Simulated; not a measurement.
Input for the program (plane-wave DFT, PAW):

```yaml
crystal:
  lattice:
    - [2.0905521443, 1.1849504649, 6.5886555517]
    - [-2.0884318488, 1.1951393464, 6.5861387762]
    - [0.009883978, -2.406421766, 6.5921782035]
  atoms:
    - { symbol: Li, position: [0.5464395868, 0.4841532216, 0.5102444484] }
    - { symbol: "Y", position: [-0.0371783025, 0.0551032685, -0.0227530465] }
    - { symbol: Se, position: [0.7119967959, 0.7881919104, 0.728192589] }
    - { symbol: Se, position: [0.2787419199, 0.1725515996, 0.2843160091] }
basis:
  ecutwfc: 420
kpoints:
  mp_grid: { grid: [9, 9, 9] }
hamiltonian:
  xc: pbesol
scf:
  occupations: { method: gaussian, width: 0.02 }
output:
  forces: true
  stress: true
  eigenvalues: true
```

Launched with
```bash
dft run input.yaml --threads 1 --pin off --max-ram 1331MiB --backend cpu --events-out ev --progress --plain --runs-dir out
```

Computed with DFT PBEsol, scalar-relativistic, plane waves, PAW.

Abridged output:

```
Pseudopotentials: kind: paw
Pseudopotential: Li, paw, valence charge 3, recommended cutoff 420 eV (normal)
Pseudopotential: Y, paw, valence charge 11, recommended cutoff 420 eV (normal)
Pseudopotential: Se, paw, valence charge 16, recommended cutoff 420 eV (normal)
Functional definition: PBEsol
Crystal: 4 atoms, lattice volume = 99.029 Å³
Basis set: ecut = 420 eV, 1915 PW (Γ), FFT grids on a1−a3, a2−a3, a2, exchange–correlation on 60×60×96 points (8 copies of the dense FFT grid, shifted against one another)
Bands: 28, of which v1, the nominal top of the filled ones, is band 23 counted from 1 (22 counted from 0)
Symmetry: 1 space group operations
Space group: P1 (ITA 1), of the structure as read, at distance tolerance 4.6e-5 Å
k-points: 365 of 729 (time reversal used)
Initial density: superposition of atomic densities (neutral atoms: chi_scale 0, normalization atom), corrected by the library's trained network
Initial wavefunctions: pseudopotential atomic-orbital guess
Functional: x = pbesol(κ = 0.804, μ = 0.12345679), c = pbesol(β = 0.046)
SCF iter   1: F=—  HF=-14853.029609 eV  |F-HF|=—  |Δ(HF+E_count)|=         —  Δρ=2.46e-3  dr2=9.35e-3  ethr=1.77e-3  ⟨swp⟩=6.1  Hψ=41566  notcnv=0
SCF iter   2: F=—  HF=-14853.027322 eV  |F-HF|=—  |Δ(HF+E_count)|=   2.29e-3  Δρ=1.24e-3  dr2=1.72e-3  ethr=2.03e-5  ⟨swp⟩=2.7  Hψ=21265  notcnv=0  defer=365
SCF iter   3: F=—  HF=-14853.027133 eV  |F-HF|=—  |Δ(HF+E_count)|=   1.89e-4  Δρ=4.31e-4  dr2=2.05e-4  ethr=3.74e-6  ⟨swp⟩=2.0  Hψ=14419  notcnv=0
automatic band count: iteration 3 solves 27 bands in place of 28: the levels show a gap, and the empty bands left out lie too high to hold charge; the band table lists the bands solved (type scf.n_extra_bands for more)
SCF iter   4: F=—  HF=-14853.027165 eV  |F-HF|=—  |Δ(HF+E_count)|=   3.22e-5  Δρ=9.40e-5  dr2=9.20e-6  ethr=4.45e-7  ⟨swp⟩=2.0  Hψ=12682  notcnv=0
SCF iter   5: F=—  HF=-14853.027176 eV  |F-HF|=—  |Δ(HF+E_count)|=   1.12e-5  Δρ=2.16e-5  dr2=4.93e-7  ethr=2.00e-8  ⟨swp⟩=2.0  Hψ=18250  notcnv=0
SCF iter   6: F=-14853.027176 eV  HF=-14853.027176 eV  |F-HF|=1.51e-8  |Δ(HF+E_count)|=   3.04e-7  Δρ=7.32e-6  dr2=6.64e-8  ethr=2.17e-10  ⟨swp⟩=5.3  Hψ=42691  notcnv=0
SCF 1 converged in 6 iterations: F = -14853.027176 eV  dr2 = 6.64e-8
SCF converged after 6 iterations
Free energy (F): -14853.027176 eV
Harris-Foulkes:  -14853.027176 eV  (|F-HF|=1.51e-8)
Internal energy: -14853.027176 eV  (E = F + TS)
E sigma→0 (E₀):  -14853.027176 eV
Fermi energy:    7.302193 eV
--- Per-component energies (eV) ---
  E_band       = -1005.733834
  E_kinetic    = 563.842864
  E_local      = -6107.382582  (includes V_loc(G=0)·N_el)
  E_nonlocal   = -1169.049484
  E_hartree    = 2872.739185
  E_xc         = -390.317847
  E_vxc        = -409.861831  (∫ρ·V_xc dr)
  E_paw        = -6527.634136  (= ΣΔE_a)
  E_vpaw       = 371.241764  (= ΣTr[D̂ρ^β])
  E_aug_tail   = -0.001177  (compensation charges beyond the density's cutoff)
  E_ewald      = -4097.389673
  E_core_change = 2.165674  (= ΣΔE_core)
  E_smearing   =  0.000000  (= −TS)
--- Forces (eV/Å), atoms counted from 1 ---
  atom   1  Li     0.09466789    -0.08297919    -0.25813993
  atom   2  Y      0.30896135    -0.11304965     0.42676988
  atom   3  Se     0.24782167    -0.11861555    -0.07858322
  atom   4  Se    -0.65146170     0.31465457    -0.09006019
--- Stress (GPa, compression-positive) ---
       -3.722537       0.432590       1.867381
        0.432590      -3.352251      -0.605306
        1.867381      -0.605306      -1.306722
  P = ⅓ Tr σ = -2.7938 GPa (-27.938 kbar)
--- Band table (eV; the first three rows and the last of 365) ---
  k-point 0: bands = ["-39.9357", "-39.9300", "-39.9175", "-39.9124", "-39.9038", "-39.7433", "-39.7364", "-39.7345", "-39.7328", "-39.7281", "-38.6969", "-35.6742", "-15.7515", "-15.6566", "-15.6203", "-5.7490", "-4.8980", "2.8145", "4.5971", "4.8509", "5.8958", "6.1047", "6.4214", "9.1792", "9.2180", "9.4433", "9.6278"]
  k-point 1: bands = ["-39.9357", "-39.9300", "-39.9175", "-39.9124", "-39.9038", "-39.7433", "-39.7364", "-39.7345", "-39.7328", "-39.7281", "-38.6968", "-35.6733", "-15.7470", "-15.6640", "-15.6345", "-5.6756", "-4.9092", "2.9513", "4.4750", "4.8052", "5.4834", "5.8660", "6.3345", "8.9409", "9.6043", "9.6458", "9.8435"]
  k-point 2: bands = ["-39.9357", "-39.9299", "-39.9175", "-39.9125", "-39.9038", "-39.7434", "-39.7364", "-39.7345", "-39.7328", "-39.7281", "-38.6967", "-35.6709", "-15.7367", "-15.6950", "-15.6564", "-5.4876", "-4.9319", "3.3151", "4.1819", "4.4520", "4.9011", "5.5601", "5.9525", "8.8025", "9.6052", "10.0963", "10.4198"]
  k-point 364: bands = ["-39.9356", "-39.9300", "-39.9175", "-39.9127", "-39.9038", "-39.7433", "-39.7365", "-39.7344", "-39.7329", "-39.7280", "-38.6964", "-35.6665", "-15.7766", "-15.7114", "-15.6769", "-5.1931", "-4.8843", "2.9571", "3.7772", "4.5017", "4.7635", "5.0089", "5.4256", "8.5282", "10.3141", "10.4983", "10.7902"]
```

The run converged.

The PBEsol single point behind this (4 atoms in its input) needed 2.2 min (wall time) on one thread (processor not recorded). The program was a development build.
